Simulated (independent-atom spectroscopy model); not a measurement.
Model calculation of the angle-resolved photoelectron peak ratio of a uniform film on a substrate, with effective attenuation lengths from TPP-2M inelastic mean free paths (nominal band gaps) corrected for elastic scattering by the single-scattering albedo, Dirac-Hartree-Slater cross sections, magic-angle geometry in the dipole approximation. Angles are from the surface normal. Film Sn (7.16 g/cm³) on GaN (6.15 g/cm³), photon energy 1486.7 eV, peaks Sn 3d5/2 (film) and Ga 2p3/2 (substrate).

Attenuation lengths: 1.78 nm for the film peak in the film, 0.838 nm for the substrate peak in the film and 0.707 nm in the substrate.

Problem. The model is R = R∞·[1 − exp(−d/(L_f cos θ))]/exp(−d/(L_s cos θ)), with L_f and L_s the lengths of the film and substrate peaks in the film, and R∞ = 1.408 the ratio of the two bulk signals. How thick is the film?

```tsv
emission angle (°)	film/substrate ratio
0	8.92
10	9.32
20	10.7
30	13.7
40	20.4
45	27.1
50	38.8
55	62.0
```

Solution. d = 1.9 nm. At normal emission 1 − exp(−d/L_f) = 0.657 and exp(−d/L_s) = 0.104, which gives R ≈ 8.92.
